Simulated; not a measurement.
**A run on Cs₆AlSb₃**

```yaml
crystal:
  lattice:
    - [10.8446, 0.0, 0.0]
    - [0.0, 6.5069, 0.0]
    - [-2.4137997492, 0.0, 12.4760404589]
  atoms:
    - { symbol: Cs, position: [0.61859, 0.25, 0.17409] }
    - { symbol: Cs, position: [0.38141, 0.75, 0.82591] }
    - { symbol: Cs, position: [0.25488, 0.25, 0.28314] }
    - { symbol: Cs, position: [0.74512, 0.75, 0.71686] }
    - { symbol: Cs, position: [0.95763, 0.25, 0.42298] }
    - { symbol: Cs, position: [0.04237, 0.75, 0.57702] }
    - { symbol: Cs, position: [0.59885, 0.25, 0.86568] }
    - { symbol: Cs, position: [0.40115, 0.75, 0.13432] }
    - { symbol: Cs, position: [0.63158, 0.25, 0.51904] }
    - { symbol: Cs, position: [0.36842, 0.75, 0.48096] }
    - { symbol: Cs, position: [0.94745, 0.25, 0.0518] }
    - { symbol: Cs, position: [0.05255, 0.75, 0.9482] }
    - { symbol: Al, position: [0.8244, 0.75, 0.22086] }
    - { symbol: Al, position: [0.1756, 0.25, 0.77914] }
    - { symbol: Sb, position: [0.68833, 0.75, 0.37526] }
    - { symbol: Sb, position: [0.31167, 0.25, 0.62474] }
    - { symbol: Sb, position: [0.07013, 0.75, 0.26789] }
    - { symbol: Sb, position: [0.92987, 0.25, 0.73211] }
    - { symbol: Sb, position: [0.71263, 0.75, 0.01883] }
    - { symbol: Sb, position: [0.28737, 0.25, 0.98117] }
kpoints:
  mp_grid: { grid: [3, 5, 3] }
scf:
  occupations: { method: fermi_dirac, width: 0.02 }
  max_iter: 75
hamiltonian:
  xc: pbe
  pseudopotentials: { kind: paw, frozen_core: stored }
output:
  forces: true
  stress: true
  populations: true
  Efg: { quadrupole_moments_barn: { Cs: -0.00343, Al: 0.1466, Sb: -0.543 } }
```

```sh
dft run input.yaml --threads 1 --pin off --max-ram 3072MiB --backend cpu --events-out ev --progress --plain --runs-dir out
```

Task: What happens when this input is run?

Result: The input was rejected before any iteration. The input holds a misspelt key. The program says:

```
Error: YAML parse error: error: line 39 column 3: unknown field `Efg`, expected one of write_density, write_potential, write_potential_components, volumetric_format, write_bands, fatbands, populations, hubbard, elf, band_densities, bader, dos, optics, efg, charged_corrections, wannier, polarization, topological_invariants, transmission, current_voltage, crpa, pair_interaction, rpa_energy, embedding, core_levels, xc_energy_on_converged_density, boltztrap, local_orbitals, orbitals, eigenstates, states_by_energy, atomic_orbital_hamiltonian, active_space, given_orbital_levels, support_matrices, forces, stress, cutoff_correction, eigenvalues, band_residual_tolerance, publish_guard_bands
  --> <input>:39:3
   |
37 |   stress: true
38 |   populations: true
39 |   Efg: { quadrupole_moments_barn: { Cs: -0.00343, Al: 0.1466, Sb: -… …
```

Against a sound input the change was `output.efg`: efg → Efg; `scf.max_iter`: not typed → 75.

With the sound settings the run converges and gives V_zz (10²¹ V/m²) Cs1 9.73 (η 0.78), Cs3 8.96 (η 0.37), Cs5 2.92 (η 0.25), Cs7 -5.93 (η 0.18), Cs9 3.22 (η 0.33), Cs11 -1.31 (η 0.73), among others; a site carries the number of its first atom in the input. Without spin–orbit coupling (the program notes it for Cs and Sb) the gradients can shift by some per cent, and by up to a factor of two, as the program warns.
